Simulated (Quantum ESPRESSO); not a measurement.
**Be(HO)2: field gradients at the nuclei**

```
BeH2O2
1.0
    4.53280     0.00000     0.00000
    0.00000     4.62520     0.00000
    0.00000     0.00000     7.03790
Be O H
4 8 8
Direct
  0.04261   0.69335   0.62627
  0.45739   0.30665   0.12627
  0.54261   0.80665   0.37373
  0.95739   0.19335   0.87373
  0.17173   0.11370   0.05593
  0.32827   0.88630   0.55593
  0.67173   0.38630   0.94407
  0.82827   0.61370   0.44407
  0.15613   0.39585   0.72662
  0.34387   0.60415   0.22662
  0.65613   0.10415   0.27338
  0.84387   0.89585   0.77338
  0.27675   0.09086   0.57850
  0.22325   0.90914   0.07850
  0.77675   0.40914   0.42150
  0.72325   0.59086   0.92150
  0.35354   0.41215   0.78555
  0.14646   0.58785   0.28555
  0.85354   0.08785   0.21445
  0.64646   0.91215   0.71445
```
The cell was made here from an entry of the Crystallography Open Database (unchecked): atoms relaxed with PBE in the measured cell (PBE without dispersion, pw.x of a modified build of Quantum ESPRESSO, symmetry kept).  Stability against distortions was not tested.

Computed: field gradients by PBE PAW (JTH datasets; density from pw.x of Quantum ESPRESSO, gradients reconstructed from it by a script), 30 Ha, k-mesh 5×5×3 through Γ.

```
site                       site symmetry  Vzz (10²¹ V/m²)   η_Q       ∣C_Q∣ (MHz)
-------------------------  -------------  ---------------  ----  ----------------
Be (atoms 1, 2, 3, 4)                  1        under 0.2     –  under 0.25 (⁹Be)
O1 (atoms 5, 6, 7, 8)                  1             9.99  0.52        6.18 (¹⁷O)
O2 (atoms 9, 10, 11, 12)               1             9.86  0.49        6.10 (¹⁷O)
H1 (atoms 13, 14, 15, 16)              1             3.37  0.05         0.23 (²H)
H2 (atoms 17, 18, 19, 20)              1             3.30  0.05         0.23 (²H)
```

Quadrupole moments taken as inputs (sizes, barn, from the tables of PySCF and pymatgen): ⁹Be 0.0529, ¹⁷O 0.0256, ²H 0.00286.

Convention: |Vzz| is the largest principal value, η_Q = (Vxx − Vyy)/Vzz, |C_Q| = |eQVzz/h|. Cores are frozen. Against all-electron runs on small test molecules, this scheme's |Vzz| missed by −2 to +6 % on O, −3 to +1 % on H. The structure is static (0 K, no zero-point motion).
